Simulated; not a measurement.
ScP4Si2:
```xyz
7
Lattice="3.5858 0.0000 0.0000 -1.7929 3.1054 0.0000 0.0000 0.0000 45.0000" Properties=species:S:1:pos:R:3 pbc="T T F"
P      0.0000     2.0702    17.7104
Si     1.7929     1.0351    18.6988
P      1.7929     1.0351    20.9222
Sc     0.0000     0.0000    22.5000
P      0.0000     2.0702    24.0778
Si     0.0000     2.0702    26.3012
P      1.7929     1.0351    27.2896
```
The layer is periodic in x and y and isolated along z.

Relaxed with PBE.

### Question
All from DFT-PBE with PAW potentials, unless another level is named. Give the electronic character.

### Answer
metallic.

### Question
Next, the work function?

### Answer
5.58 eV.

Space group P-3m1 (MA2Z4 (octahedral core, outer Z over the far inner Z)-type). The layer was typed in or built on a layer type; whether it exists free-standing was not checked. Symmetry was held in the PBE relaxation; its stability against distortions is not shown here. The workflow began spin-polarised and lost its moments. The result is for the non-magnetic state. The cell computed holds one Sc atom, so antiferromagnetic order between Sc atoms was not within reach.

Potentials: the later of the program's two PAW sets.
